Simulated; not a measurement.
The relaxed structure here is a generated cell of Be: the first start was made by placing the elements on the sites of a structure type, and the end was not matched to a known phase here, so it may be hypothetical. Known forms of Be include space group No. 194.

One stationary structure of Be. Space group Im-3m (No. 229), bcc (W type). Computed with r2SCAN (plane waves to 500 eV, PAW, scalar-relativistic).

```xyz
1
Lattice="-1.2499 1.2499 1.2499 1.2499 -1.2499 1.2499 1.2499 1.2499 -1.2499" Properties=species:S:1:pos:R:3 pbc="T T T"
Be     0.0000     0.0000     0.0000
```

```json
{
  "volume_per_atom": "7.81 Å³",
  "band_gap": "no gap (metallic)",
  "Density of states at the Fermi level": "about 0.074 states/eV/atom (0.05 eV Fermi–Dirac broadening, 26×26×26 k-mesh)",
  "shortest_distances": "Be–Be 2.16 Å",
  "k-mesh": "26×26×26"
}
```

No spin polarisation in the result.

The run could not lose the symmetry of its start: the end is stationary, and may be a saddle point rather than a minimum.

It was reached from a disturbed copy of a P6/mmm (No. 191) cell, against which it lies -0.09 eV/atom.
